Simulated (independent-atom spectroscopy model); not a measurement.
Calculated: angle-resolved photoelectron peak ratio of a uniform film on a substrate, with effective attenuation lengths from TPP-2M inelastic mean free paths (nominal band gaps) corrected for elastic scattering by the single-scattering albedo, Dirac-Hartree-Slater cross sections, magic-angle geometry in the dipole approximation. Angles are from the surface normal. Film In₂O₃ (6.83 g/cm³) on MgO (3.58 g/cm³), photon energy 1486.7 eV, peaks In 3d5/2 (film) and Mg 1s (substrate).

Attenuation lengths: 1.56 nm for the film peak in the film, 0.454 nm for the substrate peak in the film and 0.545 nm in the substrate.

Question: The model is R = R∞·[1 − exp(−d/(L_f cos θ))]/exp(−d/(L_s cos θ)), with L_f and L_s the lengths of the film and substrate peaks in the film, and R∞ = 1.808 the ratio of the two bulk signals. How thick is the film?

| emission angle (°) | film/substrate ratio |
| --- | --- |
| 0 | 1.95 |
| 10 | 2.01 |
| 20 | 2.22 |
| 30 | 2.66 |
| 40 | 3.55 |
| 45 | 4.33 |
| 50 | 5.55 |
| 55 | 7.64 |

Answer: d = 0.57 nm. At normal emission 1 − exp(−d/L_f) = 0.307 and exp(−d/L_s) = 0.285, which gives R ≈ 1.95.
